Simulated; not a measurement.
A run. Input:

Input:
```yaml
crystal:
  lattice:
    - [2.4241541643, -4.1082319727, 0.0]
    - [2.4241541643, 4.1082319727, 0.0]
    - [0.0, 0.0, 7.7001817368]
  atoms:
    - { symbol: K, position: [0.823737274, 0.176262726, 0.25] }
    - { symbol: K, position: [0.176262726, 0.823737274, 0.75] }
kpoints:
  mp_grid: { grid: [10, 10, 6] }
hamiltonian:
  xc: r2scan
  pseudopotentials: { kind: paw }
scf:
  occupations: { method: gaussian, width: 0.1 }
relax:
  f_tol: 0.01
  max_steps: 60
  cell: { stress_tol: 0.004 }
output: { eigenvalues: true }
```

Output (shortened):

```
Pseudopotential: K, paw, valence charge 9
Functional definition: r2SCAN
Crystal: 2 atoms, lattice volume = 153.372 Å³
Basis set: ecut = 500 eV, 3911 PW (Γ), exchange–correlation on 144×144×240 points (64 copies of the dense FFT grid, shifted against one another)
Bands: 13, of which v1, the nominal top of the filled ones, is band 9 counted from 1 (8 counted from 0)
Symmetry: 8 space group operations
Space group: Cmcm (ITA 63), of the structure as read, at distance tolerance 5.4e-5 Å
k-points: 124 of 600
SCF 1 converged in 7 iterations: F = -3084.961211 eV  dr2 = 1.55e-8
relax step   1: F+E_penalty+E_count = -3084.96121124 eV  Δ(F+E_penalty+E_count) = +0.000e0 eV  max|allowed force component| = 3.931e-3 eV/Å  Δτ_max = 0.0000 Å  P = +0.006 GPa  Ω = 153.372 Å³  (7 SCF iters, dr2 threshold 1.00e-7 eV, accepted)
Crystal: 2 atoms, lattice volume = 153.404 Å³
Basis set: ecut = 500 eV, 3903 PW (Γ), exchange–correlation on 144×144×240 points (64 copies of the dense FFT grid, shifted against one another)
SCF 2 converged in 6 iterations: F = -3084.961250 eV  dr2 = 9.47e-10
relax step   2: F+E_penalty+E_count = -3084.96124967 eV  Δ(F+E_penalty+E_count) = -3.842e-5 eV  max|allowed force component| = 3.731e-3 eV/Å  Δτ_max = 0.0021 Å  P = +0.005 GPa  Ω = 153.404 Å³  energy of the carried Pulay correction = -7.169e-7 eV  (6 SCF …
Crystal: 2 atoms, lattice volume = 153.760 Å³
Basis set: ecut = 500 eV, 3931 PW (Γ), exchange–correlation on 144×144×240 points (64 copies of the dense FFT grid, shifted against one another)
SCF 3 converged in 8 iterations: F = -3084.961505 eV  dr2 = 1.22e-9
relax step   3: F+E_penalty+E_count = -3084.96150498 eV  Δ(F+E_penalty+E_count) = -2.553e-4 eV  max|allowed force component| = 6.988e-4 eV/Å  Δτ_max = 0.0308 Å  P = -0.003 GPa  Ω = 153.760 Å³  energy of the carried Pulay correction = -8.694e-6 eV  (8 SCF …
Crystal: 2 atoms, lattice volume = 153.737 Å³
Basis set: ecut = 500 eV, 3935 PW (Γ), exchange–correlation on 144×144×240 points (64 copies of the dense FFT grid, shifted against one another)
SCF 4 converged in 7 iterations: F = -3084.961522 eV  dr2 = 4.25e-10
relax step   4: F+E_penalty+E_count = -3084.96152208 eV  Δ(F+E_penalty+E_count) = -1.710e-5 eV  max|allowed force component| = 4.856e-4 eV/Å  Δτ_max = 0.0040 Å  P = -0.002 GPa  Ω = 153.737 Å³  energy of the carried Pulay correction = -8.193e-6 eV  (7 SCF …
Crystal: 2 atoms, lattice volume = 153.370 Å³
the search or the solves at the SCF's close seem to have found levels that the self-consistency loop had missed (the run counts 1) …
SCF 5 converged in 9 iterations: F = -3084.961641 eV  dr2 = 8.16e-11
relax step   5: F+E_penalty+E_count = -3084.96164063 eV  Δ(F+E_penalty+E_count) = -1.186e-4 eV  max|allowed force component| = 1.757e-3 eV/Å  Δτ_max = 0.0450 Å  P = +0.006 GPa  Ω = 153.370 Å³  energy of the carried Pulay correction = -2.023e-7 eV  (9 SCF …
Crystal: 2 atoms, lattice volume = 153.399 Å³
Basis set: ecut = 500 eV, 3899 PW (Γ), exchange–correlation on 144×144×240 points (64 copies of the dense FFT grid, shifted against one another)
SCF 6 converged in 7 iterations: F = -3084.961661 eV  dr2 = 2.36e-10
relax step   6: F+E_penalty+E_count = -3084.96166099 eV  Δ(F+E_penalty+E_count) = -2.036e-5 eV  max|allowed force component| = 9.309e-4 eV/Å  Δτ_max = 0.0049 Å  P = +0.005 GPa  Ω = 153.399 Å³  energy of the carried Pulay correction = -8.064e-7 eV  (7 SCF …
Crystal: 2 atoms, lattice volume = 153.479 Å³
SCF 7 converged in 7 iterations: F = -3084.961675 eV  dr2 = 4.00e-10
relax step   7: F+E_penalty+E_count = -3084.96167455 eV  Δ(F+E_penalty+E_count) = -1.356e-5 eV  max|allowed force component| = 4.634e-6 eV/Å  Δτ_max = 0.0005 Å  P = +0.003 GPa  Ω = 153.479 Å³  energy of the carried Pulay correction = -2.509e-6 eV  (7 SCF …
Crystal: 2 atoms, lattice volume = 153.551 Å³
SCF 8 converged in 7 iterations: F = -3084.961675 eV  dr2 = 1.31e-11
relax step   8: F+E_penalty+E_count = -3084.96167468 eV  Δ(F+E_penalty+E_count) = -1.313e-7 eV  max|allowed force component| = 9.511e-5 eV/Å  Δτ_max = 0.0005 Å  P = +0.002 GPa  Ω = 153.551 Å³  energy of the carried Pulay correction = -4.075e-6 eV  (7 SCF …
Crystal: 2 atoms, lattice volume = 153.609 Å³
Basis set: ecut = 500 eV, 3923 PW (Γ), exchange–correlation on 144×144×240 points (64 copies of the dense FFT grid, shifted against one another)
SCF 9 converged in 10 iterations: F = -3084.961674 eV  dr2 = 9.83e-15
relax step   9: F+E_penalty+E_count = -3084.96167392 eV  Δ(F+E_penalty+E_count) = +7.615e-7 eV  max|allowed force component| = 5.819e-5 eV/Å  Δτ_max = 0.0009 Å  P = +0.001 GPa  Ω = 153.609 Å³  energy of the carried Pulay correction = -5.344e-6 eV  (10 SCF iters, accepted)
Crystal: 2 atoms, lattice volume = 153.609 Å³
SCF 10 converged in 6 iterations: F = -3084.961685 eV  dr2 = 9.44e-14
relax step  10: F+E_penalty+E_count = -3084.96168471 eV  Δ(F+E_penalty+E_count) = -1.079e-5 eV  max|allowed force component| = 6.145e-5 eV/Å  Δτ_max = 0.0000 Å  P = +0.001 GPa  Ω = 153.609 Å³  stress off target by 7.54e-4 GPa  SCF on the basis re-selected at …
SCF converged after 6 iterations
Stability not checked: this state was not tested for a lower state beside it, because too few of the mixer's solves of this state at the end of the SCF gave a …
Free energy (F): -3084.961685 eV
Harris-Foulkes:  -3084.961685 eV  (|F-HF|=4.55e-13)
Internal energy: -3084.955028 eV  (E = F + TS)
E sigma→0 (E₀):  -3084.958357 eV
Entropy (-TS):   -0.006656 eV (-3.328 meV/atom)
Fermi energy:    1.621753 eV
--- Per-component energies (eV) ---
  E_band       = -302.259134
  E_kinetic    = 504.302710
  E_local      = -1527.284579  (includes V_loc(G=0)·N_el)
  E_nonlocal   = 25.523233
  E_hartree    = 545.578845
  E_xc         = -264.410873
  E_vxc        = -367.995740  (∫ρ·V_xc dr)
  E_paw        = -1575.786724  (= ΣΔE_a)
  E_vpaw       = -50.334451  (= ΣTr[D̂ρ^β])
  E_aug_tail   = -0.000004  (compensation charges beyond the density's cutoff)
  E_vtau       = 22.372011  (kinetic-family band-sum trace: ∫τ·v_τ [+ j·A + Jᵃ·Aᵃ] dr)
  E_ewald      = -792.485265
  E_core_change = -0.392370  (= ΣΔE_core)
  E_smearing   = -0.006656  (= −TS)
  E_closure    = 0.000000  (closes the sum)
  Σ components = -3084.961685   (vs F -3084.961685, Δ=0.00e0)
--- Forces (eV/Å), atoms counted from 1 ---
  atom   1  K      0.00000000    -0.00006145     0.00000000
  atom   2  K      0.00000000     0.00006145     0.00000000
  max |Σ_I F_I| component: 0.00e0 eV/Å
--- Stress (GPa, compression-positive) ---
        0.000666       0.000000       0.000000
        0.000000       0.000754       0.000000
        0.000000       0.000000       0.000344
  P = ⅓ Tr σ = 0.0006 GPa (0.006 kbar)
--- Band table (eV; the first three rows and the last of 124) ---
  k-point 0: bands = ["-31.9647", "-31.9613", "-14.7013", "-14.6485", "-14.6484", "-14.6398", "-14.6398", "-14.6398", "-0.6083", "2.1155", "2.1388", "6.0817", "6.0851"]
  k-point 1: bands = ["-31.9645", "-31.9616", "-14.6973", "-14.6479", "-14.6478", "-14.6440", "-14.6404", "-14.6404", "-0.5230", "1.3628", "2.9530", "6.0141", "6.0667"]
  k-point 2: bands = ["-31.9639", "-31.9622", "-14.6861", "-14.6553", "-14.6463", "-14.6463", "-14.6420", "-14.6420", "-0.2703", "0.6914", "3.8068", "5.4309", "6.0659"]
  k-point 123: bands = ["-31.9610", "-31.9610", "-14.6972", "-14.6972", "-14.6557", "-14.6557", "-14.6548", "-14.6548", "2.3367", "2.3367", "2.4948", "2.4948", "5.0256"]
--- Relaxed structure (9 steps of the walk, 9 accepted, 1 SCFs on fresh bases) ---
  F+E_penalty+E_count = -3084.96168471 eV   max|allowed force component| = 6.145e-5 eV/Å   (the final SCF, on the basis selected at the relaxed cell)
  cell:  # Å, volume = 153.6089 Å³
    - [2.3926562058393874, -4.142947827109613, 0.0]
    - [2.3926562058393874, 4.142947827109613, 0.0]
    - [0.0, 0.0, 7.748126270663381]
  atoms:
    - { symbol: K, position: [0.8332082108297234, 0.16679178917027654, 0.24999999999999997] }
    - { symbol: K, position: [0.16679178917027654, 0.8332082108297234, 0.7499999999999999] }
```

Cost: around 4 core-minutes (rough) on shared cores.

The start is an orthorhombically distorted hcp cell (Cmcm); the relaxed cell is hcp (Mg type, P6_3/mmc) to within a small residual distortion. The first step of the workflow began from a Materials Project structure, measured or hypothetical; the Crystallography Open Database copy checked does not list it. It is not the phase usual at ambient conditions (space group No. 229). The cell was relaxed with r²SCAN under the symmetry of its start; its stability against distortions is not shown here. The run itself kept only the lower symmetry, Cmcm.

Potentials: the later of the program's two PAW sets.

The program is a plane-wave DFT code.
